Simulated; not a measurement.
The relaxed structure here is a generated cell of InAs: the first start was made by placing the elements on the sites of a structure type, and the end was not matched to a known phase here, so it may be hypothetical. Known forms of InAs include space group No. 216.

A relaxed structure of InAs. Space group P6₃/mmc (No. 194), NiAs type. Method: r2SCAN (plane waves to 500 eV, PAW, scalar-relativistic).

```xyz
4
Lattice="3.9825 0.0000 0.0000 -1.9913 3.4490 0.0000 0.0000 0.0000 6.7832" Properties=species:S:1:pos:R:3 pbc="T T T"
As     1.9913     1.1497     1.6958
As     0.0000     2.2993     5.0874
In     0.0000     0.0000     3.3916
In     0.0000     0.0000     0.0000
```

| Quantity | Result |
|---|---|
| Volume per atom | 23.29 Å³ |
| Band gap | zero (metallic) |
| Density of states at the Fermi level | about 0.40 states/eV/atom (0.05 eV Fermi–Dirac broadening, 14×14×7 k-mesh) |
| Shortest distances | As–In 2.86 Å; In–In 3.39 Å |
| k-mesh | 14×14×7 |

Band energies at high-symmetry points (eV from the Fermi level; labels of this space group; no spin-orbit coupling), from −5 eV up to 4.8 eV:

```
point                                          energies
-----  ------------------------------------------------
Γ                -0.56 -0.42 -0.30 -0.30 0.30 0.30 2.56
M      -4.51 -3.72 -3.67 -2.27 0.15 1.33 2.20 2.63 3.61
K                   -3.79 -2.92 -2.92 -2.62 -2.62 -2.57
A             -4.58 -4.58 0.03 0.03 0.03 0.03 2.27 2.27
L           -1.76 -1.76 -1.37 -1.37 0.12 0.12 4.06 4.06
H           -4.15 -4.15 -0.33 -0.33 1.33 1.33 2.69 2.69
```

No spin polarisation in the result.

The run could not lose the symmetry of its start, so the end can be a saddle point.
